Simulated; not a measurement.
GaP:
```
CELL_PARAMETERS angstrom
      0.00000     2.71944     2.71944
      2.71944     0.00000     2.71944
      2.71944     2.71944     0.00000
ATOMIC_POSITIONS crystal
  Ga 0.00000 0.00000 0.00000
  P  0.75000 0.75000 0.75000
```

Relaxed with PBEsol. Special points in fractions of this cell's reciprocal vectors: Γ (0.000, 0.000, 0.000); X (0.500, 0.000, 0.500); U (0.625, 0.250, 0.625); K (0.375, 0.375, 0.750); L (0.500, 0.500, 0.500); W (0.500, 0.250, 0.750).

**Question.** List the band energies nearest the valence-band maximum at these points for PBEsol with spin–orbit coupling (plane waves, PAW).

**Answer.** In eV from the valence-band maximum; about four levels below and three above (degenerate sets whole), none deeper than 8.9 eV; points with the same levels are listed once.

```
k                    below                above
-  -----------------------  -------------------
Γ      0.00 0.00 0.00 0.00  1.77 1.77 3.67 3.67
X  -2.78 -2.78 -2.75 -2.75  1.47 1.47 1.68 1.68
U  -4.07 -4.05 -2.33 -2.33  2.03 2.04 4.70 4.70
L  -1.20 -1.20 -1.13 -1.13  1.57 1.57 4.58 4.58
W  -3.70 -3.68 -3.56 -3.51       4.57 4.57 4.81
```

Space group F-43m (zinc blende). The cell was relaxed with PBEsol under the symmetry of its start.

Potentials: the earlier of the program's two PAW sets. The files were generated under PBE; for other functionals the program regenerates the frozen cores, and for LDA and PBEsol the local potential too.
